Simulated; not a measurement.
The cell below belongs to a search over invented structures; it isn't taken from experiment.

Input and command of a plane-wave DFT calculation:

```yaml
crystal:
  lattice:
    - [5.07236443, 0.0, 0.0]
    - [-2.53618221, 4.39279645, 0.0]
    - [0.0, 0.0, 3.10320999]
  atoms:
    - { symbol: Tb, position: [0.0, 0.0, 0.5] }
    - { symbol: Tb, position: [0.33333333, 0.66666667, 0.0] }
    - { symbol: Cu, position: [0.66666667, 0.33333333, 0.5] }
basis:
  ecutwfc: 690
kpoints:
  mp_grid: { grid: [5, 5, 6] }
hamiltonian:
  xc: pbe
  pseudopotentials:
    kind: paw
    paw: { Tb: "pseudopotentials/pbe/nc/lanthanide_3plus/Tb.nc.paw" }
scf:
  occupations: { method: gaussian, width: 0.2 }
  lower_state_search: "off"
output:
  forces: true
  stress: true
  eigenvalues: true
relax:
  adjacent_minimum: "off"
  f_tol: 0.08
  max_steps: 16
  cell: { stress_tol: 0.8 }
```

```bash
dft run input.yaml --threads 1 --pin off --max-ram 2816MiB --backend cpu --events-out ev --progress --plain --runs-dir out
```

Processor: Intel(R) Xeon(R) Processor @ 2.50GHz (Skylake/Cascade Lake), 1 thread, on a host shared with other jobs.

Estimate time, memory and problem size.

About 3.3 min, peak memory 0.39 GiB. It solves 25 bands at 20 k points (after reduction by symmetry) with about 3087 plane waves (on the last cell), in 58 SCF iterations over 8 ionic steps.

With its 4f electrons in the core of a norm-conserving potential, the lanthanide is trivalent by construction, without f bands, f moments or other valences.
